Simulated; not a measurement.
Be2C (fluorite or antifluorite type, Fm-3m) at seven volumes, plane-wave PAW LDA, scaled uniformly. One row is withheld.

```csv
V (Å³/atom),P (GPa)
5.895,24.09
6.089,14.94
6.283,?
6.478,0.00
6.672,-6.09
6.866,-11.42
7.060,-16.08
```

**Question.** Fit the shown pressures and predict the withheld one.

**Answer.** Third-order Birch–Murnaghan: P = (3/2)B₀(x^(7/2) − x^(5/2))[1 + (3/4)(B′ − 4)(x − 1)] with x = (V₀/V)^(2/3). Least squares on the six rows gives V₀ = 6.478 Å³/atom, B₀ = 217.1 GPa, B′ = 3.47. At V = 6.283, x = 1.0206 and P = 7.00 GPa. The run itself gave 6.96 GPa.

The cell was relaxed with LDA under the symmetry of its start.

Potentials: the earlier of the program's two PAW sets. The files were generated under PBE; for other functionals the program regenerates the frozen cores, and for LDA and PBEsol the local potential too.
